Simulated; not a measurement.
The relaxed structure here is a generated cell of V3Si: the first start was made by placing the elements on the sites of a structure type, and the end was not matched to a known phase here, so it may be hypothetical. Known forms of V3Si include space group No. 223.

A relaxed structure of V₃Si. The numbers are results of PBE (plane waves to 420 eV, PAW, scalar-relativistic), not measurements.

```xyz
8
Lattice="5.5197 0.0000 0.0000 -2.7599 4.7802 0.0000 0.0000 0.0000 4.7884" Properties=species:S:1:pos:R:3 pbc="T T T"
V      1.4027     0.0000     0.0000
V      0.7013     1.2147     2.3942
V     -0.7013     1.2147     0.0000
V      4.1171     0.0000     2.3942
V      2.0585     3.5655     0.0000
V     -2.0585     3.5655     2.3942
Si     0.0000     3.1868     1.1971
Si     2.7599     1.5934     3.5913
```

Q: Determine the symmetry and give the standard cell with its independent sites.

A: Space group P6₃22 (No. 182); a = b = 5.520 Å, c = 4.788 Å, α = β = 90.00°, γ = 120.00°

```csv
atom,site,symmetry,x,y,z
V,6g,.2.,0.0000,0.2541,0.0000
Si,2c,3.2,0.3333,0.6667,0.2500
```

This is the AFLOW prototype AB3_hP8_182_c_g (as in Fe3C).

Q: Give the shortest distances between elements (the closest pairs, up to four, under 3.6 Å).

A: Si–V 2.41 Å; V–V 2.43 Å.

| Quantity | Value |
|---|---|
| Volume per atom | 15.79 Å³ |
| Density | 4.76 g/cm³ |
| Band gap | zero (metallic) |
| Density of states at the Fermi level | about 0.74 states/eV/atom (0.05 eV Fermi–Dirac broadening, 10×10×10 k-mesh) |
| Magnetic moment | zero (the starting moments vanished) |

No spin polarisation in the result: the starting moments vanished.

The run could not lose the symmetry of its start, so the end can be a saddle point.
